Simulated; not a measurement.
Li (bcc (W type), Im-3m) at seven volumes, PBEsol (plane waves, PAW), atoms relaxed at each in a fixed cubic cell. One row is withheld.

| V (Å³/atom) | P (GPa) |
|---|---|
| 18.415 | 1.51 |
| 19.022 | ? |
| 19.630 | 0.44 |
| 20.237 | 0.00 |
| 20.844 | -0.39 |
| 21.451 | -0.73 |
| 22.058 | -1.02 |

**Question.** Fit the shown pressures and predict the withheld one.

**Answer.** P = (3/2)B₀(x^(7/2) − x^(5/2))[1 + (3/4)(B′ − 4)(x − 1)] with x = (V₀/V)^(2/3). Least squares on the six rows gives V₀ = 20.235 Å³/atom, B₀ = 13.7 GPa, B′ = 3.34. At V = 19.022, x = 1.0421 and P = 0.94 GPa. The run itself gave 0.94 GPa.

The cell was relaxed with PBEsol under the symmetry of its start; of distortions, only those at the zone centre of the eight-atom cell used were tested.

Potentials: the later of the program's two PAW sets.
